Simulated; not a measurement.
InSb:
```xyz
4
Lattice="4.6795 0.0000 0.0000 -2.3398 4.0526 0.0000 0.0000 0.0000 7.7004" Properties=species:S:1:pos:R:3 pbc="T T T"
In     2.3398     1.3509     7.6981
In     0.0000     2.7017     3.8480
Sb     2.3398     1.3509     4.8165
Sb     0.0000     2.7017     0.9663
```

Relaxed with PBE. Special points in fractions of this cell's reciprocal vectors: Γ (0.000, 0.000, 0.000); M (0.500, 0.000, 0.000); K (0.333, 0.333, 0.000); A (0.000, 0.000, 0.500); L (0.500, 0.000, 0.500); H (0.333, 0.333, 0.500).

Question: List the band energies nearest the Fermi level at these points for PBE in a plane-wave PAW code.

Answer: In eV from the Fermi level; about four levels below and three above (degenerate sets whole), none deeper than 8.9 eV; points with the same levels are listed once.

```json
[
 {"k": "Γ", "below": "-0.60 -0.11 0.00 0.00", "above": "0.22 2.82 2.82"},
 {"k": "M", "below": "-3.05 -2.07 -1.75 -0.96", "above": "1.16 1.50 3.24"},
 {"k": "K", "below": "-3.30 -2.27 -2.27 -2.07", "above": "2.18 3.30 3.30"},
 {"k": "A", "below": "-0.55 -0.55 -0.55 -0.55", "above": "0.74 0.74 3.48 3.48 3.48 3.48"},
 {"k": "L", "below": "-1.71 -1.71 -1.60 -1.60", "above": "0.94 0.94 2.52 2.52"},
 {"k": "H", "below": "-2.79 -2.79 -1.36 -1.36", "above": "1.49 1.49 4.01 4.01"}
]
```

Space group P6_3mc (wurtzite). The cell is a constructed one: a structure type filled with these elements; neither database checked (COD, Materials Project) lists it. It is not the phase usual at ambient conditions (space group No. 216). The cell was relaxed with PBE under the symmetry of its start; whether a distortion lowers the energy is not shown. The Fermi level of a semimetal is unsure by some 0.05 eV on such meshes. Scalar-relativistic: spin–orbit coupling is off unless named, which matters more the heavier the elements.

Potentials: the later of the program's two PAW sets.
